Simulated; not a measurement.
## Calculated field gradients at the nuclei for MoS2

The cell is a structure deposited in the COD, its atoms then relaxed with PBE in this cell.

Space group P6_3/mmc (No. 194); a = 3.1690, c = 12.3240 Å, γ = 120.00°.

```csv
site,Wyckoff,site symmetry,x,y,z
Mo,2c,-6m2,0.3333,0.6667,0.2500
S,4f,3m.,0.3333,0.6667,0.6233
```

One atom of each set is listed.

All values are calculated (DFT, PBE, plane waves and PAW, scalar-relativistic, collinear spin, 420 eV cutoff, Γ-centred 11×11×3 k-points, Fermi–Dirac smearing 0.02 eV), not measured. Start moments as typed (μB): 2 on each Mo, none on the rest.

Conventions: |V_zz| ≥ |V_yy| ≥ |V_xx|, η = (V_xx − V_yy)/V_zz, C_Q = eQV_zz/h. ν_Q = 3|C_Q|/[2I(2I − 1)].

⁹⁵Mo: I = 5/2, Q = -22.00 mb; ³³S: I = 3/2, Q = -69.40 mb. Quadrupole moments are those of Pyykkö's year-2017 table.

```tsv
site	atoms	first shell	C_Q (MHz)	η	ν_Q (MHz)
Mo	2	6 S at 2.41 Å	4.05	0.00	0.608
S	4	3 Mo at 2.41 Å	8.90	0.00	4.45
```

An axis of threefold or higher order runs through Mo and S, so V_zz lies along it and η is zero.

Without spin–orbit coupling (the program notes it for Mo) the gradients can shift by some per cent, and by up to a factor of two, as the program warns. The start moments die out, and the run ends without spin.

The relaxation (3 steps) took 7 s of wall time (24 s of CPU time) and 0.64 GiB at its peak, on 4 threads of Intel Xeon 6975P-C (Granite Rapids) (x86_64; 16 cores open to the job, memory cap 8.0 GiB, no GPU), a shared host with a load of 0.1 a core.
